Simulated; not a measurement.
A trial cell of MgRh was relaxed with PBE (plane waves to 420 eV, PAW, scalar-relativistic).

Before: C2/m (No. 12), mS4; a = 7.260 Å, b = 4.174 Å, c = 2.396 Å, α = 90.00°, β = 105.28°, γ = 90.00°.

After relaxation:

Simulated powder pattern, Mo Kα, λ = 0.71073 Å (kinematic, ideal powder, no thermal factors, no anomalous dispersion; the 24 strongest lines at most, above 1 %, up to 2θ = 45°):

| 2θ (°) | I/Imax (%) |
|---|---|
| 13.07 | 47 |
| 18.53 | 100 |
| 22.74 | 14 |
| 26.32 | 18 |
| 29.49 | 19 |
| 32.38 | 36 |
| 37.56 | 11 |
| 39.93 | 9.0 |
| 42.19 | 15 |
| 44.36 | 5.2 |

### Question
Identify the relaxed structure from its pattern: crystal system, space group and cell.

### Answer
Cubic, Pm-3m (No. 221), cP2, CsCl type; a = b = c = 3.1220 Å, α = β = γ = 90.00°. Sites: Mg 1a (0.000, 0.000, 0.000); Rh 1b (0.500, 0.500, 0.500).

### Question
Index the strongest lines.

### Answer
13.07° (100), 18.53° (110), 26.32° (200), 29.49° (210), 32.38° (211).

No spin polarisation in the result.

The run could not lose the symmetry of its start.

All atoms sit on sites fixed by symmetry, so only the cell could relax.
